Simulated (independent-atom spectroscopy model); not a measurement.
## Electron backscattering and penetration of Ni₄P₂O₉

Material: Ni₄P₂O₉, density 4.249 g/cm³ (from a DFT-relaxed cell). Monte Carlo simulation with 6000 electron tracks, free-atom Dirac elastic cross sections and the Joy-Luo stopping power; no straggling, secondaries or channelling.

Input settings:

```yaml
task: "sem"
elements: ["Ni", "P", "O"]
counts: [4, 2, 9]
density: 4.249   # g/cm^3
beam_energy: [2, 15, 20]   # keV
tilt: 0   # deg
```

Beam tilt 0° from the normal.

| beam (keV) | backscatter coefficient | mean exit energy / beam energy | depth holding 99 % of tracks (nm) | median deposition depth (nm) | radius holding 90 % of exits (nm) |
| --- | --- | --- | --- | --- | --- |
| 2 | 0.22 | 0.65 | 49 | 16 | 25 |
| 15 | 0.21 | 0.64 | 1200 | 430 | 730 |
| 20 | 0.21 | 0.64 | 2000 | 700 | 1200 |

Run: 0.97 s of CPU time on 1 thread of Intel(R) Xeon(R) Processor @ 2.60GHz (shared host), peak memory 0.87 GiB.
